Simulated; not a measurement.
Ge₂Pt:
```cif
data_Ge4Pt2
_chemical_formula_sum 'Ge4 Pt2'
_space_group_name_H-M_alt 'Pnnm'
_space_group_IT_number 58
_space_group_name_Hall '-P 2 2n'
_cell_length_a 5.77930
_cell_length_b 6.20195
_cell_length_c 2.92034
_cell_angle_alpha 90.000
_cell_angle_beta 90.000
_cell_angle_gamma 90.000
loop_
_space_group_symop_operation_xyz
  'x, y, z'
  '-x, -y, -z'
  '-x, -y, z'
  'x, y, -z'
  'x+1/2, -y+1/2, -z+1/2'
  '-x+1/2, y+1/2, z+1/2'
  '-x+1/2, y+1/2, -z+1/2'
  'x+1/2, -y+1/2, z+1/2'
loop_
_atom_site_label
_atom_site_type_symbol
_atom_site_symmetry_multiplicity
_atom_site_Wyckoff_symbol
_atom_site_fract_x
_atom_site_fract_y
_atom_site_fract_z
_atom_site_occupancy
Ge1 Ge 4 g 0.16717 0.62792 0.00000 1
Pt1 Pt 2 a 0.00000 0.00000 0.00000 1
```

Relaxed at zero pressure with DFT-PBEsol with PAW potentials.

The volume is lowered by 6 % and shape and atoms relax at that volume. What pressure results, and how do the axes share the change?

9.3 GPa; a -1.2 %, b -1.5 %, c -3.4 %; the energy rises by 29 meV/atom.

Give the new structure.


Space group Pnnm (No. 58); a = 5.7104 Å, b = 6.1078 Å, c = 2.8211 Å, α = β = γ = 90.00°

```json
[
 {"atom": "Ge", "site": "4g", "symmetry": "..m", "x": "0.1634", "y": "0.6282", "z": "0.0000"},
 {"atom": "Pt", "site": "2a", "symmetry": "..2/m", "x": "0.0000", "y": "0.0000", "z": "0.0000"}
]
```

The phase is kept; no other phase was compared at this pressure.

The first step of the workflow began from a Materials Project structure, measured or hypothetical; the Crystallography Open Database files this formula in space group No. 58, but the cells were not matched. Its standing as an ambient phase is unchecked. The PBEsol relaxation kept the symmetry of its start; of distortions, only those at the zone centre were tested. The run is not spin-polarised. Spin–orbit coupling is left out wherever it is not named.

Potentials: the later of the program's two PAW sets.
